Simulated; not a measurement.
LaAg2Ge2:
```xyz
5
Lattice="-2.1948 2.1948 5.5325 2.1948 -2.1948 5.5325 2.1948 2.1948 -5.5325" Properties=species:S:1:pos:R:3 pbc="T T T"
La     0.0000     0.0000     0.0000
Ag     0.0000     2.1948     2.7663
Ag     2.1948     0.0000     2.7663
Ge     0.0000     0.0000     4.2918
Ge     0.0000     0.0000     6.7733
```

Relaxed with PBE. Special points in fractions of this cell's reciprocal vectors: Γ (0.000, 0.000, 0.000); X (0.000, 0.000, 0.500); P (0.250, 0.250, 0.250); N (0.000, 0.500, 0.000); M (0.500, 0.500, -0.500); S (0.289, 0.711, -0.289); S0 (-0.289, 0.289, 0.289); R (-0.079, 0.079, 0.500); G (0.500, 0.500, -0.079).

Problem. List the band energies nearest the Fermi level at these points for plane-wave PAW PBE.

Solution. In eV from the Fermi level; about four levels below and three above (degenerate sets whole), none deeper than 8.9 eV; points with the same levels are listed once.

| k | below | above |
|---|---|---|
| Γ | -3.67 -1.30 -1.30 -0.50 | 0.25 0.25 1.41 |
| X | -2.34 -2.34 -1.87 -1.82 | 1.25 1.50 1.66 |
| P | -2.34 -2.34 -1.85 -1.85 | 0.66 1.59 1.59 |
| N | -3.77 -3.17 -1.34 0.00 | 0.33 0.99 1.58 |
| M | -1.32 -1.32 -0.80 -0.24 | 0.67 1.49 1.60 1.60 |
| S | -4.41 -1.40 -1.36 -1.33 | 1.15 1.22 1.53 |
| R | -2.32 -2.08 -1.94 -1.69 | 1.23 1.49 1.64 |

Space group I4/mmm. The first step of the workflow began from a Materials Project structure, measured or hypothetical; the Crystallography Open Database copy checked does not list it. Whether it is the stable phase at ambient conditions was not checked. The PBE relaxation kept the symmetry of its start; its stability against distortions is not shown here. No spin polarisation was allowed. Spin–orbit coupling is left out wherever it is not named.

Potentials: the later of the program's two PAW sets.
